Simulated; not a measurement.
**Rb2LiNb2Te2O12: ⁹³Nb nuclear quadrupole resonance**

Cell: a Materials Project structure (computed, not necessarily an observed phase), atoms as given.

Space group Cm (No. 8); a = 12.9526, b = 7.5099, c = 7.5167 Å, β = 125.06°.

```csv
site,Wyckoff,site symmetry,x,y,z
Rb1,2a,m,0.6449,0.0000,0.4182
Rb2,2a,m,0.4247,0.0000,0.7776
Li,2a,m,0.2642,0.0000,0.2640
Nb,4b,1,0.7442,0.7531,0.9765
Te6,2a,m,0.9880,0.0000,0.4800
Te7,2a,m,0.9971,0.0000,0.9913
O8,2a,m,0.0653,0.0000,0.3037
O9,2a,m,0.6811,0.0000,0.9246
O10,4b,1,0.3749,0.6865,0.9263
O11,4b,1,0.3636,0.3057,0.3043
O14,2a,m,0.9262,0.0000,0.6797
O15,2a,m,0.3085,0.0000,0.0530
O16,4b,1,0.6252,0.3186,0.0680
O17,4b,1,0.6215,0.6896,0.6724
```

One atom of each set is listed; the run and its k-mesh use a cell of 19 atoms with edges of 7.49, 7.49, 7.52 Å.

Method: Kohn–Sham DFT, r2SCAN, plane waves and PAW, scalar-relativistic, 500 eV cutoff, Γ-centred 6×6×6 k-points, Fermi–Dirac smearing 0.05 eV.

⁹³Nb: I = 9/2, Q = -320.0 mb (year-2017 value). Static lattice, zero field.

Question: Predict the zero-field ⁹³Nb lines of each site.

Answer: For I = 9/2 and η = 0 the lines are |C_Q|/24 times 1, 2, 3 and 4; η shifts the lowest up most. At large η the states mix, and weaker lines appear at sums of the main ones; lines under 5 % of the strongest are left out.

| site | atoms | V_zz (10²¹ V/m²) | C_Q (MHz) | η | line frequencies (MHz) |
| --- | --- | --- | --- | --- | --- |
| Nb | 2 | 6.28 | -48.6 | 0.53 | 3.80, 4.71, 5.73, 7.91, 8.51 |

At this cell the r2SCAN pressure is -6 GPa, so with r2SCAN the cell would shrink if it were relaxed. The entry's cell may itself be off. The largest force is 0.5 eV/Å, so the atoms aren't at the calculated equilibrium and relaxing them would move these values. With no gap above 0.1 eV, as in a metal, the gradients can converge slowly in k. Without spin–orbit coupling (the program notes it for Nb) the gradients can shift by some per cent, and by up to a factor of two, as the program warns. Semilocal functionals can leave a metal where correlation in the d or f shell opens a gap in the real compound, and that would change the values at and beside Nb.

Hardware: 2 threads of Intel Xeon Processor @ 2.50GHz (Skylake/Cascade Lake) (x86_64; 62 cores open to the job, memory cap 5.0 GiB, no GPU), a shared host with a load of 0.9 a core. Wall time 7.5 min, CPU time 15 min, peak memory 2.5 GiB.
